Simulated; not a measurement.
## CaP — quadrupolar parameters

The cell is a computed structure from the Materials Project (it need not be an observed phase), taken as it stands.

Space group P-62m (No. 189); a = 7.6536, c = 5.7215 Å, γ = 120.00°.

| site | Wyckoff | site symmetry | x | y | z |
| --- | --- | --- | --- | --- | --- |
| Ca1 | 3g | m2m | 0.0000 | 0.6426 | 0.5000 |
| Ca4 | 3f | m2m | 0.0000 | 0.3082 | 0.0000 |
| P7 | 4h | 3.. | 0.6667 | 0.3333 | 0.2004 |
| P11 | 2e | 3.m | 0.0000 | 0.0000 | 0.6953 |

One atom of each set is listed.

The numbers come from a DFT calculation (r2SCAN, plane waves and PAW, scalar-relativistic, 500 eV cutoff, Γ-centred 5×5×6 k-points, Fermi–Dirac smearing 0.05 eV).

V_zz is the principal component of the electric field gradient with the largest magnitude, η = (V_xx − V_yy)/V_zz and C_Q = eQV_zz/h.

⁴³Ca: I = 7/2, Q = -40.80 mb. Quadrupole moments are those of Pyykkö's year-2017 table.

Q: Which values are expected at the nuclei?

A: 

| site | atoms | first shell | V_xx, V_yy, V_zz (10²¹ V/m²) | η | C_Q (MHz) |
| --- | --- | --- | --- | --- | --- |
| Ca1 | 3 | 6 P at 2.95–3.00 Å | 0.36, 0.77, -1.13 | 0.37 | 1.11 |
| Ca4 | 3 | 6 P at 2.89–2.93 Å | 0.41, 0.58, -1.00 | 0.17 | 0.983 |
| P7 | 4 | 1 P at 2.29 Å; also 6 Ca at 2.89–3.00 Å | -6.10, -6.10, 12.20 | 0.00 | – |
| P11 | 2 | 1 P at 2.23 Å; also 6 Ca at 2.93–2.95 Å | -5.48, -5.48, 10.97 | 0.00 | – |

An axis of threefold or higher order runs through P7 and P11, so V_zz lies along it and η is zero. 

P has no stable isotope with a ground-state quadrupole moment in the table, so no C_Q is given.

With a gap of 0.6 eV on this mesh, small gradients can still move by 0.1 × 10²¹ V/m² or more as the k-mesh gets denser.

The run behind this (12 atoms in its input) took 40 s on one thread of Intel Xeon 6975P-C (Granite Rapids). The command was `dft run input.yaml --threads 1 --pin off --max-ram 2560MiB --backend cpu --events-out ev --progress --plain --runs-dir out`. The host was shared with other jobs. The program was a development build.
